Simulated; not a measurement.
W2NS2:
```
CELL_PARAMETERS angstrom
      3.02387     0.00000     0.00000
     -1.51193     2.61875     0.00000
      0.00000     0.00000    39.00000
ATOMIC_POSITIONS crystal
  S  0.33333 0.66667 0.42144
  W  0.66667 0.33333 0.46295
  N  0.00000 0.00000 0.50401
  W  0.33333 0.66667 0.53669
  S  0.00000 0.00000 0.57856
```
The layer is periodic in x and y and isolated along z.

Relaxed with PBE.

Problem. Tabulate the total density of states from the unnamed program at the PBE level (PAW).

Solution. States/eV per cell of 5 atoms, means over 0.25 eV bins, energy of the bin centre from the Fermi level.

```csv
E (eV),total
-7.90,3.16
-7.65,2.11
-7.40,1.46
-7.15,2.02
-6.90,3.89
-6.65,3.10
-6.40,3.78
-6.15,2.27
-5.90,5.69
-5.65,3.62
-5.40,3.12
-5.15,3.53
-4.90,2.53
-4.65,2.79
-4.40,3.02
-4.15,3.01
-3.90,3.82
-3.65,3.07
-3.40,4.27
-3.15,2.41
-2.90,2.29
-2.65,3.91
-2.40,3.99
-2.15,1.29
-1.90,1.84
-1.65,1.42
-1.40,1.69
-1.15,1.86
-0.90,1.12
-0.65,1.01
-0.40,2.29
-0.15,1.97
0.10,1.56
0.35,1.56
0.60,1.16
0.85,1.10
1.10,4.04
1.35,4.29
1.60,3.95
1.85,4.28
2.10,6.07
2.35,5.88
2.60,3.38
2.85,4.95
3.10,2.46
3.35,2.48
3.60,2.93
3.85,2.71
```

Space group P3m1 (M2XT2 MXene (mixed sites)-type). The layer was typed in or built on a layer type; whether it exists free-standing was not checked. The cell was relaxed with PBE under the symmetry of its start. At this level the flat layer is dynamically unstable (imaginary phonons). The workflow began spin-polarised and lost its moments. Scalar-relativistic: spin–orbit coupling is off unless named, which matters more the heavier the elements.

Potentials: the later of the program's two PAW sets.
